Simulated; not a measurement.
A starting guess for ZnSe:

```
CELL_PARAMETERS angstrom
      0.00000     2.86779     2.86779
      2.86779     0.00000     2.86779
      2.86779     2.86779     0.00000
ATOMIC_POSITIONS crystal
  Se 0.75000 0.75000 0.75000
  Zn 0.00000 0.00000 0.00000
```

Question: What pressure does r²SCAN (plane waves, PAW) find here?

Answer: -2.2 GPa.

Question: Cell and atoms are relaxed under the start's symmetry. What changes?

Answer: The volume shrinks by 3.7 % and the energy changes by -6 meV/atom; space group F-43m. Structure at the end of this first relaxation, on a coarse k-mesh:
```
CELL_PARAMETERS angstrom
      0.00000     2.83246     2.83246
      2.83246     0.00000     2.83246
      2.83246     2.83246     0.00000
ATOMIC_POSITIONS crystal
  Se 0.75000 0.75000 0.75000
  Zn 0.00000 0.00000 0.00000
```

The cell was relaxed with r²SCAN under the symmetry of its start.

Potentials: the later of the program's two PAW sets.
